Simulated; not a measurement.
hypothetical WSi$_{2}$ (space group Fddd)

```yaml
crystal:
  lattice:
    - [0.00000, 3.93679, 4.45742]
    - [2.27841, 0.00000, 4.45742]
    - [2.27841, 3.93679, 0.00000]
  atoms:
    - { symbol: Si, position: [0.66397, 0.33603, 0.66397] }
    - { symbol: Si, position: [0.33603, 0.66397, 0.33603] }
    - { symbol: Si, position: [0.58603, 0.91397, 0.58603] }
    - { symbol: Si, position: [0.91397, 0.58603, 0.91397] }
    - { symbol: W, position: [0.00000, 0.00000, 0.00000] }
    - { symbol: W, position: [0.25000, 0.25000, 0.25000] }
```

This relaxed cell (volume V₀) is scaled evenly in all directions, its shape held. The atoms relax within the cell's symmetry.

The numbers are results of PBEsol (plane waves to 420 eV, PAW, scalar-relativistic), not measurements. k mesh 13×13×13 (Γ-centred), Fermi-Dirac smearing 0.05 eV. Energies are smeared free energies. Compression counts positive. With the shape held, the modulus is that of even scaling; a crystal free to change shape is softer. Spin-orbit coupling is left out, though W is heavy. WSi2 is run without spin polarisation. WSi2 was placed on the given prototype; in this space group it isn't among the measured cells at hand, so it is a hypothetical phase, unless it forms under other conditions; the measured ambient cells at hand have space group No. 139. WSi2 was relaxed with its symmetry unable to fall. ΔE is measured from the relaxed starting cell. The last digit holds for this mesh only.

| V (Å³/atom) | ΔE (meV/atom) |
|---|---|
| 11.994 | 116.3 |
| 12.217 | 78.1 |
| 12.439 | 48.4 |
| 12.661 | 26.4 |
| 12.883 | withheld |
| 13.105 | 2.8 |
| 13.327 | 0.0 |
| 13.549 | 2.6 |
| 13.771 | 10.1 |
| 13.993 | 22.1 |
| 14.216 | 38.1 |
| 14.438 | 57.8 |
| 14.660 | 80.9 |

Q: Fit a third-order Birch-Murnaghan form (E₀, V₀, B₀, B₀′ free) to the given rows and predict ΔE at V = 12.883.

A: Least squares on the 12 given rows: ΔE = E₀ + (9V₀B₀/16)·y²·[2 + (B₀′ − 4)y], y = (V₀/V)^(2/3) − 1, with V₀ = 13.327 Å³/atom, B₀ = 231.0 GPa (160.2 GPa = 1 eV/Å³; the term in eV is multiplied by 1000), B₀′ = 4.42, E₀ = 0.06 meV/atom; root-mean-square residual 0.04 meV/atom. At 12.883 the fit gives 11.4 meV/atom; the calculation gives 11.4 meV/atom, the same to the digits shown. For the pressure the fit gives 8.4 GPa against the computed 8.5 GPa.

(A scan under strain: stresses follow from slopes of the energy per volume, elastic moduli from its curvatures.)
